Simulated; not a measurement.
Values for one crystal, relaxed and computed with PBE+D3(BJ) in a plane-wave PAW code; other levels are named.

Volume per atom: 33.66 Å³
Band gap: 0.27 eV (direct)
Gap with spin–orbit coupling: about 0.15 eV on the mesh and path
Bulk modulus (Birch–Murnaghan fit): 34.4 GPa
Hole effective mass: 0.052, 0.052, 0.14 mₑ (principal values)
Conduction-band minimum: at Γ
Formation energy from the elements (no fitted shifts): -0.23 eV/atom

Task: Pick the material that matches.
A. Ge2Sb2Te5, P-3m1 (Pearson symbol hP9)
B. Bi2Te3, R-3m (Bi on 6c, Te on 6c, Te on 3a)
C. Ge2Sb2Te5, R-3m (Pearson symbol hR9)
D. Bi2Se3, R-3m (Bi on 6c, Se on 3a, Se on 6c)

Result: B, Bi2Te3, R-3m (Bi on 6c, Te on 6c, Te on 3a)

The cell was relaxed with PBE+D3(BJ) under the symmetry of its start. The references are the lowest solids computed at this level, not always the standard phases. Spin–orbit coupling is left out wherever it is not named.

Potentials: the earlier of the program's two PAW sets.
